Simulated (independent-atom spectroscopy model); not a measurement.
**Angle-resolved photoemission from 0.75 nm ZnO on GaAs**

Calculated: angle-resolved photoelectron peak ratio of a uniform film on a substrate, with effective attenuation lengths from TPP-2M inelastic mean free paths (nominal band gaps) corrected for elastic scattering by the single-scattering albedo, Dirac-Hartree-Slater cross sections, magic-angle geometry in the dipole approximation. Angles are from the surface normal. Film ZnO (5.56 g/cm³) on GaAs (5.32 g/cm³), photon energy 1486.7 eV, peaks Zn 2p3/2 (film) and Ga 2p3/2 (substrate).

Attenuation lengths: 0.881 nm for the film peak in the film, 0.746 nm for the substrate peak in the film and 0.826 nm in the substrate.

The ratio is R = R∞·[1 − exp(−d/(L_f cos θ))]/exp(−d/(L_s cos θ)), with L_f and L_s the first two lengths and R∞ = 1.761 the ratio of the bulk signals, which holds the third.

```csv
emission angle (°),film/substrate ratio
0,2.76
10,2.83
20,3.06
30,3.52
40,4.39
45,5.11
50,6.18
55,7.86
```
